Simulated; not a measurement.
The relaxed structure here is a generated cell of InSb: the first start was made by placing the elements on the sites of a structure type, and the end was not matched to a known phase here, so it may be hypothetical. Known forms of InSb include space group No. 216.

One stationary structure of InSb. Space group P6₃/mmc (No. 194), NiAs type. These are PBE (plane waves to 420 eV, PAW, scalar-relativistic) values and carry that method's errors.

```xyz
4
Lattice="2.1279 -3.6814 0.0000 2.1279 3.6814 0.0000 0.0000 0.0000 7.4890" Properties=species:S:1:pos:R:3 pbc="T T T"
In     2.1279     0.0000     3.7445
In     2.1279     0.0000     0.0000
Sb     2.1279    -2.4530     5.6167
Sb     2.1279     2.4530     1.8722
```

| Property | Result |
|---|---|
| Volume per atom | 29.33 Å³ |
| Band gap | zero (metallic) |
| Density of states at the Fermi level | about 0.76 states/eV/atom (0.05 eV Fermi–Dirac broadening, 13×13×6 k-mesh) |
| Shortest distances | In–Sb 3.09 Å |
| k-mesh | 13×13×6 |

No spin polarisation in the result.

The run could not lose the symmetry of its start, so the end can be a saddle point.
